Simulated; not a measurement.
The relaxed structure here is a generated cell of WS2: the first start was made by a random draw of sites in a space group, and the end was not matched to a known phase here, so it may be hypothetical. Known forms of WS2 include space group No. 194.

One stationary structure of WS2. Space group P4/mmm (No. 123). Method: PBEsol (plane waves to 420 eV, PAW, scalar-relativistic).

```xyz
3
Lattice="3.3893 0.0000 0.0000 0.0000 3.3893 0.0000 0.0000 0.0000 4.5315" Properties=species:S:1:pos:R:3 pbc="T T T"
S      1.6947     1.6947     0.0000
S      0.0000     0.0000     0.0000
W      1.6947     1.6947     2.2657
```

For WS2, the volume per atom is 17.35 Å³ and the band gap comes out as zero (metallic). The density of states at the Fermi level is about 1.0 states/eV/atom (0.05 eV Fermi–Dirac broadening, 14×14×10 k-mesh) and the shortest distances comes out as S–W 2.27 Å; S–S 2.40 Å; W–W 3.39 Å. The k-mesh comes out as 14×14×10.

No spin polarisation in the result. A magnetic state may lie lower.

The run could not lose the symmetry of its start, so the end can be a saddle point.

All atoms sit on sites fixed by symmetry, so only the cell could relax.
